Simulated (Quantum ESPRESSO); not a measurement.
Field gradients of K$_{3}$Na(SeO$_{4}$)$_{2}$ from the PAW reconstruction of the field gradient on a scalar-relativistic PBE ground state (a modified build of Quantum ESPRESSO, JTH datasets). The input of pw.x:

```
&CONTROL
  calculation = 'scf'
  prefix = 'x'
  pseudo_dir = './pseudo'
  outdir = './out'
  tprnfor = .true.
/
&SYSTEM
  ibrav = 0
  nat = 14
  ntyp = 4
  ecutwfc = 60
  ecutrho = 240
  occupations = 'fixed'
  nbnd = 52
/
&ELECTRONS
  conv_thr = 1e-11
/
ATOMIC_SPECIES
K 39.098 K.GGA_PBE-JTH.UPF
Na 22.990 Na.GGA_PBE-JTH.UPF
Se 78.971 Se.GGA_PBE-JTH.UPF
O 15.999 O.GGA_PBE-JTH.UPF
CELL_PARAMETERS angstrom
    5.814099870034     0.000000000000     0.000000000000
   -2.907049935017     5.035158187589     0.000000000000
    0.000000000000     0.000000000000     7.456430000000
ATOMIC_POSITIONS crystal
K      0.000000000000     0.000000000000     0.500000000000
K      0.666666666667     0.333333333333     0.161240000000
K      0.333333333333     0.666666666667     0.838760000000
Na     0.000000000000     0.000000000000     0.000000000000
Se     0.666666666667     0.333333333333     0.721440000000
Se     0.333333333333     0.666666666667     0.278560000000
O      0.359330000000     0.179665000000     0.802360000000
O      0.640670000000     0.820335000000     0.197640000000
O      0.820335000000     0.179665000000     0.802360000000
O      0.179665000000     0.820335000000     0.197640000000
O      0.820335000000     0.640670000000     0.802360000000
O      0.179665000000     0.359330000000     0.197640000000
O      0.333333333333     0.666666666667     0.497870000000
O      0.666666666667     0.333333333333     0.502130000000
K_POINTS automatic
5 5 3 0 0 0
```
Geometry: a computed entry of the Materials Project; it was not checked against measured cells. It is K3Na(SeO4)2 in P-3m1; whether this form has been observed was not checked. Stability against distortions was not tested. Forces on the atoms reach 1.02 eV/Å at this level.

Vzz is the sum of three terms, each taken along its main axis: the smooth valence density, the ions (nucleus and frozen core) with the augmentation charges of all other spheres, and the all-electron minus smooth density in the atom's own sphere. The split hangs on the datasets.  Cores are frozen. Against all-electron runs on small test molecules, this scheme's |Vzz| missed by +10 % on K, −2 to +6 % on O. Na, Se had no test against all-electron runs.

```tsv
site	smooth valence density	ions and other spheres	own sphere	Vzz (a.u.)
K1 (atom 1)	-0.075	0.062	[?]	[?]
Na (atom 4)	-0.024	0.022	[?]	[?]
Se (atoms 5, 6)	-0.059	0.049	[?]	[?]
O1 (atoms 7, 8, 9, 10, 11, 12)	-0.049	0.492	[?]	[?]
O2 (atoms 13, 14)	-0.111	0.582	[?]	[?]
```

Problem. Some entries are withheld; supply them.

Solution. 
- K1 (atom 1), own sphere: -0.172
- K1 (atom 1), Vzz (a.u.): -0.184
- Na (atom 4), own sphere: -0.023
- Na (atom 4), Vzz (a.u.): -0.025
- Se (atoms 5, 6), own sphere: -0.235
- Se (atoms 5, 6), Vzz (a.u.): -0.245
- O1 (atoms 7, 8, 9, 10, 11, 12), own sphere: 1.295
- O1 (atoms 7, 8, 9, 10, 11, 12), Vzz (a.u.): 1.738
- O2 (atoms 13, 14), own sphere: 1.363
- O2 (atoms 13, 14), Vzz (a.u.): 1.834
